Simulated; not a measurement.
Molecular dynamics on a 1×1×1 supercell (4 atoms) of Ba₂HN (R-3m), relaxed with r2SCAN. Forces come from r2SCAN in a plane-wave code: a Langevin thermostat at fixed volume, 1700 K, steps of 1 fs. Spin polarisation is off, nuclei are classical, and the run is far too short for thermal averages.

```yaml
crystal:
  lattice:
    - [2.0037846162, 1.1568855875, 6.9064919132]
    - [-2.0037846162, 1.1568855875, 6.9064919132]
    - [0.0, -2.3137711751, 6.9064919132]
  atoms:
    - { symbol: Ba, position: [0.2390812157, 0.2390812157, 0.2390812157] }
    - { symbol: Ba, position: [0.7609187843, 0.7609187843, 0.7609187843] }
    - { symbol: H, position: [0.0, 0.0, 0.0] }
    - { symbol: "N", position: [0.5, 0.5, 0.5] }
kpoints:
  mp_grid: { grid: [4, 4, 4] }
hamiltonian:
  xc: r2scan
scf:
  occupations: { method: fermi_dirac, width: 0.146 }
md:
  ensemble: nvt_langevin
  temperature: 1700
  timestep: 1.0
  n_steps: 40
  initial_velocities: maxwell_boltzmann
  seed: 3651
```

Run as `dft run input.yaml --threads 4 --pin off --max-ram 3686MiB --backend cpu --events-out ev --progress --plain --runs-dir out`.

Q: It ran on 4 threads of Arm Neoverse V1, on a shared host, load about 0.9 per core. About how long did it take, and what peak of host memory did it reach?

A: About 2.6 min, with a peak of 0.6 GiB.

Q: How do temperature and energy develop?

A: The temperature starts at 1275 K, is lowest at step 38 (962 K, 38 fs) and ends at 1023 K. The first value is 3/4 of the setting, since velocities are drawn without the motion of the centre of mass and T is counted over all atoms. 
```csv
step,t (fs),T (K),free energy F from step 0 (meV/atom),kinetic energy (meV/atom),largest force (eV/Å)
0,0,1275,0.0,164.8,0.01
1,1,1348,0.6,174.3,0.09
2,2,1406,2.4,181.7,0.18
3,3,1331,5.7,172.1,0.29
4,4,1337,10.5,172.9,0.39
5,5,1510,17.1,195.1,0.50
6,6,1532,25.2,198.1,0.61
7,7,1430,33.7,184.9,0.70
8,8,1667,43.8,215.5,0.80
9,9,1508,55.5,194.9,0.90
10,10,1379,67.8,178.3,1.00
11,11,1371,79.1,177.2,1.09
12,12,1214,87.2,156.9,1.13
13,13,1311,91.9,169.5,1.16
14,14,1394,94.1,180.2,1.16
15,15,1296,95.1,167.6,1.15
16,16,1499,94.6,193.7,1.13
17,17,1468,93.0,189.7,1.11
18,18,1434,91.9,185.3,1.08
19,19,1358,91.5,175.5,1.13
20,20,1488,90.8,192.3,1.19
21,21,1575,91.1,203.6,1.24
22,22,1821,94.0,235.4,1.30
23,23,1936,98.4,250.2,1.38
24,24,1959,104.1,253.2,1.50
25,25,1720,111.2,222.4,1.61
26,26,1491,119.0,192.7,1.71
27,27,1409,127.4,182.1,1.80
28,28,1325,135.7,171.3,1.88
29,29,1405,144.7,181.7,1.95
30,30,1390,154.3,179.7,2.03
31,31,1299,163.0,167.8,2.11
32,32,1243,171.1,160.7,2.18
33,33,1065,178.4,137.6,2.24
34,34,989,183.1,127.8,2.31
35,35,975,185.4,126.1,2.37
36,36,1044,186.5,134.9,2.43
37,37,1072,186.4,138.5,2.47
38,38,962,185.9,124.4,2.50
39,39,1059,184.2,136.9,2.51
40,40,1023,180.7,132.3,2.50
```

Positions (Å) and forces (eV/Å) at step 40:
```
Ba  -0.058  -0.075   4.704     0.405   0.386   1.547
Ba   0.062  -0.039  15.848     0.583  -0.049  -2.435
H   -0.235  -0.420   0.011     0.266   0.205  -0.386
N    0.344   0.045  10.102    -1.254  -0.543   1.273
```
